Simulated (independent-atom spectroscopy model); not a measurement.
# X-ray reflectivity of In / VO₂ / GaP / MoSe₂ / SiC

Simulated: specular X-ray reflectivity by Parratt recursion with Névot-Croce roughness and Henke factors; no beam divergence or background; θ is the grazing angle of incidence, not 2θ. Photon energy 6930.3 eV; layers from the top.

| layer | density (g/cm³) | thickness (nm) | roughness of its top (nm) |
| --- | --- | --- | --- |
| In | 6.84 | 1.83 | 0.35 |
| VO₂ | 4.14 | 4.74 | 0.14 |
| GaP | 3.98 | 4.56 | 0.45 |
| MoSe₂ | 6.58 | 5.1 | 0.93 |
| SiC | 3.21 | substrate | 0.77 |

(θ (°), log₁₀ R): (0.100, -0.03), (0.150, -0.04), (0.200, -0.06), (0.250, -0.09), (0.300, -0.14), (0.350, -0.37), (0.400, -1.13), (0.450, -1.93), (0.500, -1.17), (0.550, -1.13), (0.600, -1.34), (0.650, -1.80), (0.700, -2.70), (0.750, -2.70), (0.800, -2.24), (0.850, -2.15), (0.900, -2.26), (0.950, -2.49), (1.000, -2.70), (1.050, -2.73), (1.100, -2.70), (1.150, -2.74), (1.200, -2.88), (1.250, -3.06), (1.300, -3.15), (1.350, -3.10), (1.400, -3.04), (1.450, -3.07), (1.500, -3.19), (1.550, -3.40), (1.600, -3.62), (1.650, -3.70), (1.700, -3.65), (1.750, -3.62), (1.800, -3.66), (1.850, -3.77), (1.900, -3.90), (1.950, -4.01), (2.000, -4.06), (2.050, -4.09)

The reflectivity stays below one half from 0.35° on. Away from its ends the grid shows 5 minima deeper than 0.02 in log₁₀ R, and log₁₀ R is -4.1 at 2.05°.
